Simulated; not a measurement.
An unnamed-code run. Input:

Unnamed-code input:
```yaml
crystal:
  lattice:
    - [1.995543879, -5.3692664793, 0.0]
    - [1.995543879, 5.3692664793, 0.0]
    - [0.0, 0.0, 3.9344886558]
  atoms:
    - { symbol: Te, position: [0.6442124612, 0.3557875388, 0.75] }
    - { symbol: Pt, position: [0.8963803459, 0.1036196541, 0.75] }
    - { symbol: Te, position: [0.3557875388, 0.6442124612, 0.25] }
    - { symbol: Pt, position: [0.1036196541, 0.8963803459, 0.25] }
kpoints:
  mp_grid: { grid: [11, 11, 10] }
basis: { xc_grid: 2 }
hamiltonian:
  xc: pbe
  pseudopotentials: { kind: paw }
scf:
  occupations: { method: gaussian, width: 0.05 }
relax:
  f_tol: 0.01
  max_steps: 60
  cell: { stress_tol: 0.008 }
output: { eigenvalues: true }
```

Output (shortened):

```
Relaxation: its limit of steps is 60 (relax.max_steps)
Pseudopotentials: kind: paw
Pseudopotential: Te, paw, valence charge 16
Pseudopotential: Pt, paw, valence charge 18
Functional definition: PBE
Crystal: 4 atoms, lattice volume = 84.313 Å³
Basis set: ecut = 420 eV, 1651 PW (Γ), exchange–correlation on 80×80×54 points (8 copies of the dense FFT grid, shifted against one another)
Bands: 41, of which v1, the nominal top of the filled ones, is band 34 counted from 1 (33 counted from 0)
Symmetry: 8 space group operations
Space group: Cmcm (ITA 63), of the structure as read, at distance tolerance 4.4e-5 Å
k-points: 216 of 1210
Initial wavefunctions: pseudopotential atomic-orbital guess
Eigensolver: davidson
Functional: x = pbe(κ = 0.804, μ = 0.2195149727645171), c = pbe(β = 0.06672455060314922)
all-band conjugate gradients solve this SCF's bands
SCF 1 converged in 7 iterations: F = -39006.417221 eV  dr2 = 1.83e-8
relax step   1: F+E_penalty+E_count = -39006.41722051 eV  Δ(F+E_penalty+E_count) = +0.000e0 eV  max|allowed force component| = 2.429e-2 eV/Å  Δτ_max = 0.0000 Å  P = +0.172 GPa  Ω = 84.313 Å³  (7 SCF iters, dr2 threshold 1.00e-7 eV, accepted)
density extrapolation: transplant  |δρ|_rms = 3.163e-2 e/Å³  SAD shift = 1.779e-2 e/Å³
Crystal: 4 atoms, lattice volume = 84.684 Å³
Basis set: ecut = 420 eV, 1655 PW (Γ), exchange–correlation on 80×80×54 points (8 copies of the dense FFT grid, shifted against one another)
Initial density: handed on by an earlier stage of this run
Initial wavefunctions: those handed on with the density
SCF 2 converged in 6 iterations: F = -39006.416790 eV  dr2 = 3.24e-9
relax step   2: F+E_penalty+E_count = -39006.41679002 eV  Δ(F+E_penalty+E_count) = +4.305e-4 eV  max|allowed force component| = 4.724e-2 eV/Å  Δτ_max = 0.0056 Å  P = -0.379 GPa  Ω = 84.684 Å³  energy of the carried Pulay correction = -1.160e-4 eV  (6 SCF …
density extrapolation: transplant  |δρ|_rms = 3.154e-2 e/Å³  SAD shift = 1.395e-2 e/Å³
Crystal: 4 atoms, lattice volume = 84.432 Å³
SCF 3 converged in 9 iterations: F = -39006.417350 eV  dr2 = 5.14e-13
relax step   3: F+E_penalty+E_count = -39006.41735048 eV  Δ(F+E_penalty+E_count) = -1.300e-4 eV  max|allowed force component| = 4.214e-3 eV/Å  Δτ_max = 0.0010 Å  P = -0.002 GPa  Ω = 84.432 Å³  energy of the carried Pulay correction = -3.723e-5 eV  (9 SCF iters, accepted)
density extrapolation: transplant  |δρ|_rms = 3.161e-2 e/Å³  SAD shift = 1.836e-3 e/Å³
Crystal: 4 atoms, lattice volume = 84.413 Å³
SCF 4 converged in 6 iterations: F = -39006.417375 eV  dr2 = 2.20e-11
relax step   4: F+E_penalty+E_count = -39006.41737450 eV  Δ(F+E_penalty+E_count) = -2.403e-5 eV  max|allowed force component| = 3.719e-3 eV/Å  Δτ_max = 0.0001 Å  P = +0.027 GPa  Ω = 84.413 Å³  energy of the carried Pulay correction = -3.133e-5 eV  (6 SCF …
density extrapolation: transplant  |δρ|_rms = 3.162e-2 e/Å³  SAD shift = 1.295e-3 e/Å³
Crystal: 4 atoms, lattice volume = 84.436 Å³
SCF 5 converged in 6 iterations: F = -39006.417371 eV  dr2 = 9.27e-12
relax step   5: F+E_penalty+E_count = -39006.41737074 eV  Δ(F+E_penalty+E_count) = +3.762e-6 eV  max|allowed force component| = 5.591e-4 eV/Å  Δτ_max = 0.0005 Å  P = -0.003 GPa  Ω = 84.436 Å³  energy of the carried Pulay correction = -3.854e-5 eV  (6 SCF …
Crystal: 4 atoms, lattice volume = 84.436 Å³
Initial wavefunctions: pseudopotential atomic-orbital guess (no wavefunctions were taken with the density)
SCF 6 converged in 9 iterations: F = -39006.417408 eV  dr2 = 3.96e-17
relax step   6: F+E_penalty+E_count = -39006.41740797 eV  Δ(F+E_penalty+E_count) = -3.723e-5 eV  max|allowed force component| = 5.556e-4 eV/Å  Δτ_max = 0.0000 Å  P = -0.004 GPa  Ω = 84.436 Å³  stress off target by 7.10e-3 GPa  SCF on the basis re-selected at …
SCF converged after 9 iterations
Stability not checked: this state was not tested for a lower state beside it, because too few of the mixer's solves of this state at the end of the SCF gave a …
Free energy (F): -39006.417408 eV
Harris-Foulkes:  -39006.417408 eV  (|F-HF|=1.46e-11)
Internal energy: -39006.415004 eV  (E = F + TS)
E sigma→0 (E₀):  -39006.416206 eV
Entropy (-TS):   -0.002404 eV (-0.601 meV/atom)
Fermi energy:    16.274729 eV
--- Per-component energies (eV) ---
  E_band       = -814.902121
  E_kinetic    = 1639.959305
  E_local      = -5543.875787  (includes V_loc(G=0)·N_el)
  E_nonlocal   = -219.524497
  E_hartree    = 2731.272432
  E_xc         = -772.989960
  E_vxc        = -815.091147  (∫ρ·V_xc dr)
  E_paw        = -28233.993572  (= ΣΔE_a)
  E_vpaw       = -1338.914840  (= ΣTr[D̂ρ^β])
  E_aug_tail   = -0.000019  (compensation charges beyond the density's cutoff)
  E_ewald      = -8607.262907
  E_smearing   = -0.002404  (= −TS)
  E_closure    =  0.000000  (closes the sum)
  Σ components = -39006.417408   (vs F -39006.417408, Δ=0.00e0)
--- Forces (eV/Å), atoms counted from 1 ---
  atom   1  Te     0.00000000     0.00055563     0.00000000
  atom   2  Pt     0.00000000     0.00029030     0.00000000
  atom   3  Te     0.00000000    -0.00055563     0.00000000
  atom   4  Pt     0.00000000    -0.00029030     0.00000000
  max |Σ_I F_I| component: 6.94e-18 eV/Å
--- Stress (GPa, compression-positive) ---
       -0.007105       0.000000       0.000000
        0.000000      -0.001259       0.000000
        0.000000       0.000000      -0.002600
  P = ⅓ Tr σ = -0.0037 GPa (-0.037 kbar)
  The stress holds the Pulay correction. Without it, at fixed plane waves, as pw.x and ABINIT print it: P = -0.0538 GPa
  The stress includes an estimate of the error left by incomplete SCF convergence (largest component  0.0000 GPa; it does not cover the PAW one-centre terms).
--- Band table (eV; the first three rows and the last of 216) ---
  k-point 0: bands = ["-81.9118", "-81.9079", "-36.2290", "-36.1796", "-36.1688", "-36.1460", "-36.1364", "-36.1354", "-21.5102", "-21.5098", "-21.5070", "-21.4992", "-21.4975", "-21.4871", "-21.4868", "-21.4816", "-21.4815", "-21.4808", "2.3226", "4.7502", …
  k-point 1: bands = ["-81.9117", "-81.9080", "-36.2284", "-36.1848", "-36.1643", "-36.1458", "-36.1367", "-36.1358", "-21.5102", "-21.5097", "-21.5069", "-21.4996", "-21.4971", "-21.4864", "-21.4863", "-21.4821", "-21.4811", "-21.4806", "2.4093", "4.7736", …
  k-point 2: bands = ["-81.9114", "-81.9083", "-36.2267", "-36.1933", "-36.1577", "-36.1452", "-36.1374", "-36.1372", "-21.5102", "-21.5096", "-21.5067", "-21.5005", "-21.4961", "-21.4851", "-21.4848", "-21.4834", "-21.4803", "-21.4802", "2.6633", "4.8126", …
  k-point 215: bands = ["-81.9098", "-81.9098", "-36.2160", "-36.2160", "-36.1436", "-36.1436", "-36.1413", "-36.1413", "-21.5095", "-21.5095", "-21.5041", "-21.5041", "-21.4906", "-21.4906", "-21.4814", "-21.4814", "-21.4787", "-21.4787", "4.3533", "4.3533", …
  band table: 41 of 41 bands, residual norms ≤ 1.0e-3 eV
--- Relaxed structure (5 steps of the walk, 4 accepted, 1 SCFs on fresh bases) ---
  F+E_penalty+E_count = -39006.41740797 eV   max|allowed force component| = 5.556e-4 eV/Å   (the final SCF, on the basis selected at the relaxed cell)
to start a new deck from the relaxed geometry:
  cell:  # Å, volume = 84.4362 Å³
    - [1.9972064947343782, -5.3794717378356065, 0.0]
    - [1.9972064947343782, 5.3794717378356065, 0.0]
    - [0.0, 0.0, 3.9294870486619278]
  atoms:
    - { symbol: Te, position: [0.6441547987461316, 0.3558452012538684, 0.7500000000000001] }
    - { symbol: Pt, position: [0.8963124626208666, 0.10368753737913339, 0.7500000000000001] }
    - { symbol: Te, position: [0.3558452012538684, 0.6441547987461316, 0.25] }
    - { symbol: Pt, position: [0.10368753737913339, 0.8963124626208666, 0.25] }
```

Cost: about 6 core-minutes (a rough figure) on shared cores.

The start of the workflow was typed in or built on a structure type; neither database checked (COD, Materials Project) lists it. COD files the formula under space group No. 166, 194. Whether it is the stable phase at ambient conditions was not checked. The cell was relaxed with PBE under the symmetry of its start; its stability against distortions is not shown here. No spin polarisation was allowed. Scalar-relativistic: spin–orbit coupling is off unless named, which matters more the heavier the elements.

Potentials: the later of the program's two PAW sets.

The unnamed code is a plane-wave DFT program.
